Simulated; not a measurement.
In the unnamed program at the PBEsol level (PAW), CoPdO2 in the trigonal phase (R-3m; Co on 3b, Pd on 3a, O on 6c) relaxes to a = 2.814 Å, c = 17.642 Å. Co has 6 nearest neighbours from 1.88 Å (octahedral); Pd has 2 nearest neighbours from 1.99 Å (linear); O has 4 nearest neighbours from 1.88 Å (tetrahedral). Against the elements it lies at -84 kJ/mol of atoms, with no fitted shifts.

Electronic character: metallic (no gap). Gap from PBEsol with spin–orbit coupling: none (metallic). The magnetic state found is non-magnetic (starting moments vanished).

The bulk modulus is 224 GPa. The highest mode at Γ lies at 684 cm⁻¹.

The cell was relaxed with PBEsol under the symmetry of its start; of distortions, only those at the zone centre were tested. The workflow began spin-polarised and lost its moments. No Hubbard U is applied. The compound may be a true metal, but semilocal functionals without U, or a wrong spin order, can also close a gap. As this level gives no gap, phonon frequencies hold no LO–TO term and depend on the k-mesh and smearing (Fermi–Dirac, 0.1 eV here). The references are the lowest solids computed at this level, not always the standard phases (solids in place of the gases). Spin–orbit coupling is left out wherever it is not named.

Potentials: the earlier of the program's two PAW sets. The files were generated under PBE; for other functionals the program regenerates the frozen cores, and for LDA and PBEsol the local potential too.
